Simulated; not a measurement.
The relaxed structure here is a generated cell of GaAs: the first start was made by placing the elements on the sites of a structure type, and the end was not matched to a known phase here, so it may be hypothetical. Known forms of GaAs include space group No. 216.

One stationary structure of GaAs. Space group Fm-3m (No. 225), rock salt type. Calculation: r2SCAN (plane waves to 500 eV, PAW, scalar-relativistic).

Space group Fm-3m (No. 225); a = b = c = 5.3295 Å, α = β = γ = 90.00°

```csv
atom,site,symmetry,x,y,z
As,4b,m-3m,0.5000,0.5000,0.5000
Ga,4a,m-3m,0.0000,0.0000,0.0000
```
(The calculation used a cell of 2 atoms; values per cell refer to that cell.)

```yaml
volume_per_atom: 18.92 Å³
density: 6.35 g/cm³
band_gap: zero (metallic)
Density of states at the Fermi level: about 0.64 states/eV/atom (0.05 eV Fermi–Dirac broadening, 15×15×15 k-mesh)
shortest_distances: As–Ga 2.66 Å
k-mesh: 15×15×15
```

Band energies at high-symmetry points (eV from the Fermi level; labels of this space group; no spin-orbit coupling), from −5 eV up to 2.9 eV:

| point | energies |
|---|---|
| Γ | -0.03 -0.03 -0.03 0.61 |
| X | -3.56 -2.79 -2.79 |
| U | -2.05 -0.33 |
| K | -2.05 -0.33 |
| L | 0.20 0.20 |
| W | -4.69 -4.69 2.63 |

No spin polarisation in the result.

The run could not lose the symmetry of its start, so the end can be a saddle point.
